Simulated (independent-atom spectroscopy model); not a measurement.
## YSi₂Re₄: electron backscattering and penetration

Material: YSi₂Re₄, density 13.181 g/cm³ (from a DFT-relaxed cell). Monte Carlo simulation with 6000 electron tracks, free-atom Dirac elastic cross sections and the Joy-Luo stopping power; no straggling, secondaries or channelling.

Beam tilt 30° from the normal.

```
beam (keV)  backscatter coefficient  mean exit energy / beam energy  depth holding 99 % of tracks (nm)  median deposition depth (nm)  radius holding 90 % of exits (nm)
        15                     0.47                            0.77                                460                           130                                240
        30                     0.49                            0.78                               1400                           390                                750
        50                     0.51                            0.78                               3100                           860                               1700
```

Run: 2.2 s of CPU time on 1 thread of Intel(R) Xeon(R) Processor @ 2.60GHz (shared host), peak memory 0.87 GiB.
